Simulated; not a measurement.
Na₂PdSe₂ in space group Cmc2_1 (No. 36; Pearson symbol oS20) under volume change, r²SCAN (plane waves, PAW), shape and atoms relaxed at each volume.

| V (Å³/atom) | E − E(relaxed) (meV/atom) | P (GPa) | gap on the k-mesh (eV) |
|---|---|---|---|
| 20.463 | … | … | … |
| 21.138 | 9.8 | 2.47 | 0.92 |
| 21.813 | 2.3 | 1.13 | 0.92 |
| 22.487 | 0.0 | 0.00 | 0.91 |
| 23.162 | … | … | … |
| 23.837 | 7.9 | -1.77 | 0.90 |
| 24.511 | 16.7 | -2.42 | 0.90 |

Q: Some entries are withheld; supply them.

A: 
- 23.162, E − E(relaxed) (meV/atom): 2.1
- 23.162, P (GPa): -0.97
- 23.162, gap on the k-mesh (eV): 0.91
- 20.463, E − E(relaxed) (meV/atom): 23.5
- 20.463, P (GPa): 4.06
- 20.463, gap on the k-mesh (eV): 0.93

Q: What does a third-order Birch–Murnaghan fit give for V₀, B₀ and B′?

A: V₀ = 22.48 Å³/atom, B₀ = 34.5 GPa, B′ = 4.7.

Q: How does the gap respond to pressure near equilibrium?

A: dE_g/d ln V ≈ -0.2 eV, so dE_g/dP = −(dE_g/d ln V)/B₀ ≈ 4.9 meV/GPa (for the gap sampled on this mesh).

The workflow started from a Materials Project entry (that database holds measured and hypothetical structures alike); the Crystallography Open Database copy checked does not list it. Whether it is the stable phase at ambient conditions was not checked. The r²SCAN relaxation kept the symmetry of its start; whether a distortion lowers the energy is not shown. The run is not spin-polarised. Spin–orbit coupling is left out wherever it is not named.

Potentials: the later of the program's two PAW sets.
